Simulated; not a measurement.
Given:

Li₂CeP₂:
Space group P-3m1 (No. 164); a = b = 4.1519 Å, c = 6.6565 Å, α = β = 90.00°, γ = 120.00°

```json
[
 {"atom": "Li", "site": "2d", "symmetry": "3m.", "x": "0.6667", "y": "0.3333", "z": "0.3788"},
 {"atom": "Ce", "site": "1a", "symmetry": "-3m.", "x": "0.0000", "y": "0.0000", "z": "0.0000"},
 {"atom": "P", "site": "2d", "symmetry": "3m.", "x": "0.3333", "y": "0.6667", "z": "0.2313"}
]
```

This is the r²SCAN-relaxed structure.

### Question
All from r²SCAN in a plane-wave PAW code, unless another level is named. Estimate the gap with spin–orbit coupling.

### Answer
0.85 eV.

### Question
What about the hole effective mass with spin–orbit coupling?

### Answer
0.68, 0.68, 2.2 mₑ (principal values).

### Question
Next, the conduction-band minimum?

### Answer
at A.

### Question
Predict the valence-band maximum.

### Answer
at Γ.

### Question
Predict the weight of the conduction-edge state by species (Voronoi cells).

### Answer
Ce 95 %, P 2 %, Li 2 %.

The workflow started from a Materials Project entry (that database holds measured and hypothetical structures alike); the Crystallography Open Database copy checked does not list it. Its standing as an ambient phase is unchecked. The cell was relaxed with r²SCAN under the symmetry of its start; of distortions, only those at the zone centre were tested. No spin polarisation was allowed. The 4f shell is in the valence. No Hubbard U is applied. Spin–orbit coupling is left out wherever it is not named.

Potentials: the later of the program's two PAW sets.
